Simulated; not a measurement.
## Energy landscape near a CdPb3 structure

Method: DFT PBE, scalar-relativistic, plane waves, PAW.

Plane waves to 420 eV, a k mesh through Γ of 12×12×12 on the computed 4-atom cell and Gaussian smearing (0.10 eV); no spin polarisation.

Reference cell:

```yaml
crystal:
  lattice:
    - [-2.39889, 2.39889, 5.09005]
    - [2.39889, -2.39889, 5.09005]
    - [2.39889, 2.39889, -5.09005]
  atoms:
    - { symbol: Cd, position: [0.00000, 0.00000, 0.00000] }
    - { symbol: Pb, position: [0.75000, 0.25000, 0.50000] }
    - { symbol: Pb, position: [0.25000, 0.75000, 0.50000] }
    - { symbol: Pb, position: [0.50000, 0.50000, 0.00000] }
```

Each variant moves atoms of this cell by the vectors given, if any (Å), and then applies a symmetric strain (tensor components, Cartesian axes). The reference cell isn't relaxed at this level. Energies are per atom at zero smearing, counted from the lowest variant. Pressure is positive in compression.

1. strain (xx yy zz yz xz xy, %) 3.54 3.54 6.54 0.00 0.00 0.00
2. strain (xx yy zz yz xz xy, %) 0.17 0.17 -1.33 0.00 0.00 0.00
3. strain (xx yy zz yz xz xy, %) -4.93 -4.93 -1.93 0.00 0.00 0.00

| result | ΔE (meV/atom) | P (GPa) |
| --- | --- | --- |
| A | 91.2 | 8.49 |
| B | 32.0 | -3.14 |
| C | 0.0 | 1.63 |

Problem. Which variant gave which result?

Solution. A is 3, B is 1, C is 2. The pressure falls as the cell grows: from the smallest volume to the largest the variants are 3, 2, 1.

Spin–orbit coupling is left out, which can shift energies with elements as heavy as these.

Run times: 3 timed runs behind this (PBE single point; inputs of 4 atoms) took 13 to 16 s of wall time each, on one thread (processor not recorded). Launch command: `dft run input.yaml --threads 1 --pin off --max-ram 1331MiB --backend cpu --events-out ev --progress --plain --runs-dir out`. The program was a development build.
